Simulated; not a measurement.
Sb2W:
```cif
data_Sb4W2
_chemical_formula_sum 'W2 Sb4'
_space_group_name_H-M_alt 'P 1'
_space_group_IT_number 1
_cell_length_a 6.63309
_cell_length_b 6.63309
_cell_length_c 5.94497
_cell_angle_alpha 90.000
_cell_angle_beta 90.000
_cell_angle_gamma 150.653
loop_
_space_group_symop_operation_xyz
  'x, y, z'
loop_
_atom_site_label
_atom_site_type_symbol
_atom_site_fract_x
_atom_site_fract_y
_atom_site_fract_z
_atom_site_occupancy
W1 W 0.89974 0.10026 0.49941 1
W2 W 0.10026 0.89974 0.99941 1
Sb1 Sb 0.56041 0.43959 0.36104 1
Sb2 Sb 0.43959 0.56041 0.86104 1
Sb3 Sb 0.29098 0.70902 0.21456 1
Sb4 Sb 0.70902 0.29098 0.71456 1
```

Relaxed with PBEsol.

Task: Which orbitals make up the states near the Fermi level at the PBEsol level (PAW)?

Result: Within 0.5 eV of the Fermi level: W 5d 69 %, Sb 5p 23 %. Projections are on Löwdin-orthogonalised atomic valence shells; empty p or d shells of many metals are not among them.

Task: Tabulate the density of states.

Result: States/eV per cell of 6 atoms, in 0.25 eV bins, energy from the Fermi level.

| E (eV) | total | Sb 5p | W 5d | Sb 5s |
|---|---|---|---|---|
| -7.85 | 0.00 | 0.00 | 0.00 | 0.00 |
| -7.60 | 0.00 | 0.00 | 0.00 | 0.00 |
| -7.35 | 0.00 | 0.00 | 0.00 | 0.00 |
| -7.10 | 0.00 | 0.00 | 0.00 | 0.00 |
| -6.85 | 0.02 | 0.01 | 0.00 | 0.00 |
| -6.60 | 0.32 | 0.19 | 0.04 | 0.02 |
| -6.35 | 1.27 | 0.82 | 0.16 | 0.08 |
| -6.10 | 1.60 | 1.07 | 0.21 | 0.09 |
| -5.85 | 1.96 | 1.32 | 0.29 | 0.11 |
| -5.60 | 3.38 | 2.27 | 0.59 | 0.19 |
| -5.35 | 3.66 | 2.42 | 0.75 | 0.21 |
| -5.10 | 3.04 | 1.92 | 0.62 | 0.21 |
| -4.85 | 2.98 | 1.83 | 0.72 | 0.20 |
| -4.60 | 3.83 | 2.33 | 1.02 | 0.23 |
| -4.35 | 2.58 | 1.53 | 0.72 | 0.17 |
| -4.10 | 2.48 | 1.47 | 0.72 | 0.13 |
| -3.85 | 3.34 | 2.00 | 1.03 | 0.16 |
| -3.60 | 3.98 | 2.23 | 1.40 | 0.19 |
| -3.35 | 4.33 | 2.39 | 1.59 | 0.18 |
| -3.10 | 4.68 | 2.46 | 1.86 | 0.18 |
| -2.85 | 5.66 | 2.91 | 2.38 | 0.17 |
| -2.60 | 6.17 | 2.97 | 2.84 | 0.14 |
| -2.35 | 4.97 | 2.43 | 2.26 | 0.10 |
| -2.10 | 4.63 | 2.36 | 2.01 | 0.09 |
| -1.85 | 4.36 | 2.11 | 2.00 | 0.09 |
| -1.60 | 3.87 | 1.61 | 2.07 | 0.07 |
| -1.35 | 4.24 | 1.44 | 2.59 | 0.07 |
| -1.10 | 3.99 | 1.08 | 2.61 | 0.09 |
| -0.85 | 4.10 | 1.01 | 2.76 | 0.11 |
| -0.60 | 4.47 | 0.90 | 3.24 | 0.12 |
| -0.35 | 4.20 | 0.73 | 3.18 | 0.11 |
| -0.10 | 1.99 | 0.38 | 1.47 | 0.05 |
| 0.15 | 1.94 | 0.56 | 1.23 | 0.07 |
| 0.40 | 3.06 | 0.88 | 1.86 | 0.16 |
| 0.65 | 3.03 | 0.88 | 1.73 | 0.20 |
| 0.90 | 4.34 | 1.20 | 2.39 | 0.36 |
| 1.15 | 3.88 | 1.01 | 2.18 | 0.30 |
| 1.40 | 4.19 | 1.09 | 2.35 | 0.31 |
| 1.65 | 4.04 | 1.14 | 2.15 | 0.36 |
| 1.90 | 3.90 | 1.22 | 1.96 | 0.38 |
| 2.15 | 4.55 | 1.48 | 2.17 | 0.48 |
| 2.40 | 4.42 | 1.43 | 2.02 | 0.45 |
| 2.65 | 5.09 | 1.89 | 1.98 | 0.46 |
| 2.90 | 4.92 | 2.13 | 1.60 | 0.38 |
| 3.15 | 3.55 | 1.64 | 1.03 | 0.21 |
| 3.40 | 4.30 | 2.00 | 1.23 | 0.22 |
| 3.65 | 4.40 | 2.23 | 1.17 | 0.21 |
| 3.90 | 3.59 | 1.93 | 0.82 | 0.15 |
| 4.15 | 3.85 | 2.00 | 0.84 | 0.11 |
| 4.40 | 4.93 | 2.55 | 1.04 | 0.11 |
| 4.65 | 4.00 | 2.03 | 0.77 | 0.08 |

Space group Cmc2_1. The start of the workflow was typed in or built on a structure type; neither database checked (COD, Materials Project) lists it. Its standing as an ambient phase is unchecked. Symmetry was held in the PBEsol relaxation; its stability against distortions is not shown here. The run is not spin-polarised. The volume moved by -21 % from the start of the relaxation. Its formation energy is positive at this level, so the cell may be metastable or incomplete. Spin–orbit coupling is left out wherever it is not named.

Potentials: the earlier of the program's two PAW sets. The files were generated under PBE; for other functionals the program regenerates the frozen cores, and for LDA and PBEsol the local potential too.
